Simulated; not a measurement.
Problem. Free-standing sheets of SnSe2, 1T layer and P, puckered layer are relaxed with the unnamed program at the LDA level (PAW). Aligned at the vacuum level, what band offsets and what type of junction result?

Solution. SnSe2: VBM -6.12, CBM -5.44 eV; P: VBM -5.02, CBM -4.46 eV. Valence offset 1.09 eV (P higher), conduction offset 0.97 eV (SnSe2 lower): type III (broken gap).

Natural alignment of Kohn–Sham levels: no interface dipole, strain or quasiparticle shift.

All cells were relaxed under the symmetry of their starts (and spin orders); stability against distortions was not tested throughout. Scalar-relativistic: spin–orbit coupling is off unless named, which matters more the heavier the elements.

Potentials: the later of the program's two PAW sets.
